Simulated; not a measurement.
The relaxed structure here is a generated cell of Pt: the first start was made by a random draw of sites in a space group, and the end was not matched to a known phase here, so it may be hypothetical. Known forms of Pt include space group No. 225.

One stationary structure of Pt. Calculation: r2SCAN (plane waves to 500 eV, PAW, scalar-relativistic).

```xyz
4
Lattice="-3.5178 3.5178 1.3369 3.5178 -3.5178 1.3369 3.5178 3.5178 -1.3369" Properties=species:S:1:pos:R:3 pbc="T T T"
Pt     2.1602     3.5178     1.1125
Pt    -2.1602     3.5178     1.1125
Pt     0.0000     2.1602     0.4440
Pt     0.0000     4.8753     0.4440
```

Q: Determine the symmetry and give the standard cell with its independent sites.

A: Space group I4₁md (No. 109); a = b = 7.036 Å, c = 2.674 Å, α = β = γ = 90.00°

```csv
atom,site,symmetry,x,y,z
Pt,8b,.m.,0.1930,0.5000,0.0839
```

Q: Give the shortest distances between elements (the closest pairs, up to four, under 3.6 Å).

A: Pt–Pt 2.64 Å.

```json
{
 "volume_per_atom": "16.54 Å³",
 "band_gap": "no gap (metallic)",
 "Density of states at the Fermi level": "about 0.80 states/eV/atom (0.05 eV Fermi–Dirac broadening, 18×18×18 k-mesh)"
}
```

The run was done without spin polarisation, so magnetism was not tested.

The run could not lose the symmetry of its start, so the end can be a saddle point.
